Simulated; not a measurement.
TiPbO3:
```xyz
5
Lattice="3.9226 0.0000 0.0000 0.0000 3.9226 0.0000 0.0000 0.0000 3.9226" Properties=species:S:1:pos:R:3 pbc="T T T"
Pb     0.0000     0.0000     0.0000
Ti     1.9613     1.9613     1.9613
O      0.0000     1.9613     1.9613
O      1.9613     1.9613     0.0000
O      1.9613     0.0000     1.9613
```

Relaxed with HSE06.

Task: Give the Bader charges and basin volumes of the independent atoms, plane-wave PAW HSE06.

Result: 

| atom | Bader charge (e) | Bader volume (Å³) |
|---|---|---|
| Pb1 | +1.49 | 18.2 |
| Ti2 | +2.43 | 6.6 |
| O3 | -1.30 | 11.9 |

Space group Pm-3m (cubic perovskite). This is a known high-temperature phase of the composition, computed here at zero pressure and temperature. The HSE06 relaxation kept the symmetry of its start; whether a distortion lowers the energy is not shown. No spin polarisation was allowed. Spin–orbit coupling is left out wherever it is not named.

Potentials: the later of the program's two PAW sets.
